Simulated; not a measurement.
Cells of Pt relaxed with r2SCAN (plane waves to 500 eV, PAW, scalar-relativistic), each with a space-group label. One label is wrong.

**A**, labelled I4₁md (No. 109)
```
CELL_PARAMETERS angstrom
     -3.51776     3.51776     1.33691
      3.51776    -3.51776     1.33691
      3.51776     3.51776    -1.33691
ATOMIC_POSITIONS crystal
  Pt 0.91607 0.72311 0.80705
  Pt 0.91607 0.10902 0.19295
  Pt 0.47312 0.16607 0.30705
  Pt 0.85902 0.16607 0.69295
```

**B**, labelled Pm-3n (No. 223)
```xyz
3
Lattice="5.2084 0.0000 0.0000 -2.6042 4.5106 0.0000 0.0000 0.0000 2.5818" Properties=species:S:1:pos:R:3 pbc="T T T"
Pt     2.6042     0.0000     1.2909
Pt    -1.3021     2.2553     1.2909
Pt     1.3021     2.2553     1.2909
```

**C**, labelled P6₃/mmc (No. 194)
```
CELL_PARAMETERS angstrom
      2.76095     0.00000     0.00000
     -1.38047     2.39105     0.00000
      0.00000     0.00000     9.29301
ATOMIC_POSITIONS crystal
  Pt 0.00000 0.00000 0.00000
  Pt 0.00000 0.00000 0.50000
  Pt 0.33333 0.66667 0.25000
  Pt 0.66667 0.33333 0.75000
```

**D**, labelled I4/mmm (No. 139)
```yaml
crystal:
  lattice:
    - [-1.68843, 1.68843, 1.35688]
    - [1.68843, -1.68843, 1.35688]
    - [1.68843, 1.68843, -1.35688]
  atoms:
    - { symbol: Pt, position: [0.50000, 0.50000, 0.00000] }
```

**Question.** Which label is wrong, and what should it be (tolerance 0.01 Å)?

**Answer.** B: its symmetry is P6/mmm (No. 191), hP3; a = b = 5.208 Å, c = 2.582 Å, α = β = 90.00°, γ = 120.00°.

Each run could gain symmetry but not lose that of its start, so entries can be saddle points. All of these are generated cells (placed on structure types, drawn at random, substituted or restacked) that were not matched to a known phase here.

No spin polarisation in the result.
